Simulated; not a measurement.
TiC (rock salt)

```xyz
2
Lattice="0.0000 2.1665 2.1665 2.1665 0.0000 2.1665 2.1665 2.1665 0.0000" Properties=species:S:1:pos:R:3 pbc="T T T"
Ti     0.0000     0.0000     0.0000
C      2.1665     2.1665     2.1665
```

The slice is a {110} plane (indices of the conventional cell) through the point (0.000, 0.000, 0.000) (fractional), spanned by u = [100] and v = [1 -1 -1] in vectors of this cell: u (3.06 Å) and v (4.33 Å, at 90° to u). It covers one period; positions are fractions (u, v).

These are PBE (plane waves to 420 eV, PAW, scalar-relativistic) values and carry that method's errors. k mesh 18×18×18. Inside the PAW spheres the values are not all-electron values, and peaks at nuclei hang on which shells count as valence. The relaxation of TiC began in Pnma and ended in this group. TiC is run without spin polarisation. TiC was relaxed with its symmetry unable to fall.

**Question.** What is the ELF at the midpoint of the shortest Ti–C line in this plane (2.17 Å)?

**Answer.** 0.28.

**Question.** What is the valence density on the shortest Ti–C line in this plane (2.17 Å), at its midpoint?

**Answer.** 0.51 e/Å³.

**Question.** Sketch the electrostatic potential energy of an electron, from the cell's mean on this plane as a map.

**Answer.** 
```tsv
v \ u	0.00	0.13	0.26	0.39	0.52	0.65	0.78	0.91
0.88	x	x	<2.0	8.0	9.9	5.9	x	x
0.75	2.6	4.8	8.4	10.4	10.9	10.0	7.3	3.7
0.62	x	x	8.3	10.1	10.0	10.0	x	x
0.50	x	x	x	9.0	9.0	8.6	x	x
0.38	x	x	8.3	10.1	10.0	10.0	x	x
0.25	2.6	4.8	8.4	10.4	10.9	10.0	7.3	3.7
0.12	x	x	<2.0	8.0	9.9	5.9	x	x
0.00	x	x	x	6.0	8.9	2.4	x	x
```

Values: electrostatic potential energy of an electron, from the cell's mean, in eV. Points within 0.9 Å of a nucleus are blanked (x), as the pseudised field means little there. Values under 2 eV are set to 2. The zero, the cell's mean, hangs on the PAW cores.
